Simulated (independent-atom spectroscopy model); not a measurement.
Calculated: specular X-ray reflectivity by Parratt recursion with Névot-Croce roughness and Henke factors; no beam divergence or background; θ is the grazing angle of incidence, not 2θ. Photon energy 8047.8 eV (λ = 1.5406 Å).

Question: A film of VO₂ lies on GaN (density 6.15 g/cm³, roughness 0.41 nm). What thickness, density and surface roughness give this curve?

(θ (°), log₁₀ R): (0.080, -0.01), (0.110, -0.02), (0.140, -0.03), (0.170, -0.04), (0.200, -0.05), (0.230, -0.07), (0.260, -0.10), (0.290, -0.26), (0.320, -0.40), (0.350, -1.81), (0.380, -1.03), (0.410, -1.60), (0.440, -1.91), (0.470, -1.61), (0.500, -1.94), (0.530, -2.49), (0.560, -2.12), (0.590, -2.13), (0.620, -2.61), (0.650, -2.77), (0.680, -2.45), (0.710, -2.56), (0.740, -3.07), (0.770, -3.03), (0.800, -2.76), (0.830, -2.91), (0.860, -3.41), (0.890, -3.30), (0.920, -3.05), (0.950, -3.19), (0.980, -3.68), (1.010, -3.57), (1.040, -3.31), (1.070, -3.43), (1.100, -3.91), (1.130, -3.84), (1.160, -3.55), (1.190, -3.64), (1.220, -4.10), (1.250, -4.10)

Answer: The curve was made with thickness 34.9 nm, density 4.24 g/cm³ and roughness 0.4 nm. In a fit the fringe spacing fixes the thickness, the fringe contrast the density (the film is lighter than the substrate, whose critical angle can dominate), and the decay at high angle the roughness. Three successive clear minima on this grid, from 0.86° to 1.1°, give λ/(2Δsin θ) ≈ 37 nm without a refraction correction.
